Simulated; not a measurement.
**Computed properties of TbTl**

TbTl:
```
CELL_PARAMETERS angstrom
      3.79269     0.00000     0.00000
      0.00000     3.79269     0.00000
      0.00000     0.00000     3.79269
ATOMIC_POSITIONS crystal
  Tb 0.00000 0.00000 0.00000
  Tl 0.50000 0.50000 0.50000
```
The run started spin-polarised and ended ferromagnetic.

Space group Pm-3m (No. 221), CsCl type; conventional cell a = b = c = 3.793 Å, α = β = γ = 90.00°.

Method: the unnamed program at the r²SCAN level (PAW). Geometry: relaxed at this level of theory. Other levels are named where they apply.

### Cell and energy

| Quantity | Result |
|---|---|
| Volume per atom | 27.28 Å³ |
| Density | 11.06 g/cm³ |

### Electronic structure

| Item | Value |
|---|---|
| Electronic character | metallic (no gap) |
| Density of states at the Fermi level | 0.85 states/eV per atom (mean over ±0.08 eV) |

### Magnetism

| Quantity | Value |
|---|---|
| Magnetic order | ferromagnetic |
| Net moment | 3.12 μB per atom |

The workflow started from a Materials Project entry (that database holds measured and hypothetical structures alike); the Crystallography Open Database files this formula in space group No. 221, but the cells were not matched. Whether it is the stable phase at ambient conditions was not checked. The r²SCAN relaxation kept the symmetry of its start; whether a distortion lowers the energy is not shown. Magnetic state: ferromagnetic, the only order run, not a proven ground state. The cell computed holds one magnetic atom, so no antiferromagnetic order was within reach. The 4f shell is in the valence, and the state reached may lie above the lowest one. Other orbital occupations within this spin state were not tried. No Hubbard U is applied. Scalar-relativistic: spin–orbit coupling is off unless named, which matters more the heavier the elements.

Potentials: the later of the program's two PAW sets.
